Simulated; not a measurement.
CdTe:
```yaml
crystal:
  lattice:
    - [0.00000, 2.99881, 2.99881]
    - [2.99881, 0.00000, 2.99881]
    - [2.99881, 2.99881, 0.00000]
  atoms:
    - { symbol: Cd, position: [0.00000, 0.00000, 0.00000] }
    - { symbol: Te, position: [0.50000, 0.50000, 0.50000] }
```

Relaxed with PBEsol. Special points in fractions of this cell's reciprocal vectors: Γ (0.000, 0.000, 0.000); X (0.500, 0.000, 0.500); U (0.625, 0.250, 0.625); K (0.375, 0.375, 0.750); L (0.500, 0.500, 0.500); W (0.500, 0.250, 0.750).

Task: List the band energies nearest the Fermi level at these points for plane-wave PAW PBEsol.

Result: In eV from the Fermi level; about four levels below and three above (degenerate sets whole), none deeper than 8.9 eV; points with the same levels are listed once.

```csv
k,below,above
Γ,-8.27 -8.27 -8.27 -0.49 -0.49 -0.49,0.54 7.19 7.19 7.19
X,-4.41 -2.23 -2.23 -1.32,4.14 9.46 9.46
U,-7.64 -4.07 -3.88 -1.56,0.72 5.51 7.14
L,-8.39 -8.17 -8.17 -5.43,0.03 0.03 2.64
W,-7.56 -3.58 -3.45 -3.45,2.53 4.78 6.68 6.68
```

Space group Fm-3m (rock salt). This is a known high-pressure phase of the composition, computed here at zero pressure and temperature. The cell was relaxed with PBEsol under the symmetry of its start; whether a distortion lowers the energy is not shown. Spin–orbit coupling is left out wherever it is not named.

Potentials: the earlier of the program's two PAW sets. The files were generated under PBE; for other functionals the program regenerates the frozen cores, and for LDA and PBEsol the local potential too.
